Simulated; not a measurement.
The end point of a relaxation of SnSe. Calculation: PBE (plane waves to 420 eV, PAW, scalar-relativistic).

```cif
data_SeSn
_chemical_formula_sum 'Sn1 Se1'
_space_group_name_H-M_alt 'P 1'
_space_group_IT_number 1
_cell_length_a 4.28629
_cell_length_b 4.28629
_cell_length_c 4.28629
_cell_angle_alpha 60.000
_cell_angle_beta 60.000
_cell_angle_gamma 60.000
loop_
_space_group_symop_operation_xyz
  'x, y, z'
loop_
_atom_site_label
_atom_site_type_symbol
_atom_site_fract_x
_atom_site_fract_y
_atom_site_fract_z
_atom_site_occupancy
Sn1 Sn 0.50000 0.50000 0.50000 1
Se1 Se 0.00000 0.00000 0.00000 1
```

**Question.** Determine the symmetry and give the standard cell with its independent sites.

**Answer.** Space group Fm-3m (No. 225); a = b = c = 6.062 Å, α = β = γ = 90.00°

```json
[
 {"atom": "Sn", "site": "4b", "symmetry": "m-3m", "x": "0.5000", "y": "0.5000", "z": "0.5000"},
 {"atom": "Se", "site": "4a", "symmetry": "m-3m", "x": "0.0000", "y": "0.0000", "z": "0.0000"}
]
```

This is the rock salt type.

**Question.** Give the shortest distances between elements (the closest pairs, up to four, under 3.6 Å).

**Answer.** Se–Sn 3.03 Å.

```yaml
volume_per_atom: 27.84 Å³
density: 5.89 g/cm³
```

No spin polarisation in the result.

The run could not lose the symmetry of its start.

The first start was generated by placing the elements on the sites of a structure type. A measured structure of SnSe has the same space group, Fm-3m (No. 225); the sites were not compared with it. Another known form has space group No. 62.
